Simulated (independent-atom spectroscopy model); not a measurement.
Calculated for a thin film: kinematic factor at the mean atomic weight, Rutherford cross section in the laboratory frame with L'Ecuyer screening, area = atoms × cross section. Energy loss, isotope splitting and nuclear resonances are left out, resolution is ideal, and atoms about as light as the ion give no peak. Conditions: 2 MeV ⁴He ions, scattering angle 160°.

Task: Which composition gives this spectrum?

```
energy (keV)  relative intensity
        1577                62.2
        1818               100.0
```

In this model the signal per atom, relative to the largest, is 0.207 for the peak at 1577, 1.00 for the peak at 1818.

A. Dy₂Zn₁₇
B. DyZn
C. DyZn₃
D. Dy₆Zn₂₃

Result: C. Assignments: 1577 Zn, 1818 Dy. Intensity over signal per atom gives Zn 62.2/0.207 ≈ 300, Dy 100.0/1.00 ≈ 100, in the ratio 3 : 1.
